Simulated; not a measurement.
Values for one crystal, relaxed and computed with PBE (plane waves, PAW); other levels are named.

| Property | Value |
|---|---|
| Volume per atom | 5.96 Å³ |
| Band gap | 5.19 eV (indirect) |
| Hole effective mass, band 1 of 2 at the edge | 1.6 along x, 1.3 along z (mₑ) |
| Dynamical stability on the path | stable (no imaginary branch) |
| Highest zone-centre frequency (without LO–TO term) | 1247 cm⁻¹ |
| Largest static χ(2) component | 6.7 pm/V |
| Pressure derivative B′ | 3.7 |

Question: Which compound is it?
(A) BN, P6_3mc (Pearson symbol hP12)
(B) YN, P4/nmm (Y on 2c, N on 2a)
(C) AlN, rock salt
(D) BAs, zinc blende

Answer: A, BN, P6_3mc (Pearson symbol hP12)

The cell is a constructed one: a structure type filled with these elements. Its sites differ from those of the usual phase in this space group: another stacking or structure type. Symmetry was held in the PBE relaxation.

Potentials: the later of the program's two PAW sets.
